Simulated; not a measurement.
Relaxed PbI2 (CdI2 type):

```yaml
crystal:
  lattice:
    - [4.43893, 0.00000, 0.00000]
    - [-2.21946, 3.84423, 0.00000]
    - [0.00000, 0.00000, 6.74097]
  atoms:
    - { symbol: Pb, position: [0.00000, 0.00000, 0.00000] }
    - { symbol: I, position: [0.33333, 0.66667, 0.28027] }
    - { symbol: I, position: [0.66667, 0.33333, 0.71973] }
```

In this cell atom 3 (I, nearest neighbour Pb at 3.184 Å; its periodic images, 4.4 Å or more away, move with it) is moved by s along Cartesian x, unit vector (1.000, 0.000, 0.000); all other atoms and the cell stay fixed.

All values below come from PBEsol-D3(BJ) (plane waves to 420 eV, PAW, scalar-relativistic). k mesh 7×7×4 (Γ-centred), Fermi-Dirac smearing 0.05 eV. The energy includes the smearing's −TS. PbI2 was relaxed with its symmetry unable to fall. Spin-orbit coupling is left out, though I and Pb are heavy. ΔE is measured from the undisplaced structure.

```json
[
 {"s (Å)": "-0.960", "ΔE (meV/cell)": "withheld"},
 {"s (Å)": "-0.768", "ΔE (meV/cell)": "632"},
 {"s (Å)": "-0.576", "ΔE (meV/cell)": "352"},
 {"s (Å)": "-0.384", "ΔE (meV/cell)": "155"},
 {"s (Å)": "-0.192", "ΔE (meV/cell)": "39"},
 {"s (Å)": "0.000", "ΔE (meV/cell)": "0"},
 {"s (Å)": "0.192", "ΔE (meV/cell)": "39"},
 {"s (Å)": "0.384", "ΔE (meV/cell)": "155"},
 {"s (Å)": "0.576", "ΔE (meV/cell)": "352"},
 {"s (Å)": "0.768", "ΔE (meV/cell)": "632"},
 {"s (Å)": "0.960", "ΔE (meV/cell)": "withheld"}
]
```

Task: Fit an even polynomial form (powers 2, 4) to the given rows and predict ΔE at s = 0.960.

Result: Least squares on the 9 given rows: ΔE = (1047)·s² + (42.23)·s⁴, in meV/cell with s in Å; root-mean-square residual 0.2 meV/cell. At 0.960 the fit gives 1001 meV/cell; the calculation gives 996 meV/cell, so the extrapolation is off by 5 (+0.5 %). The quadratic term alone would give 965 meV/cell.

(A displaced cell: forces are minus the slopes of the energy, force constants its curvatures, and phonons follow from these.)
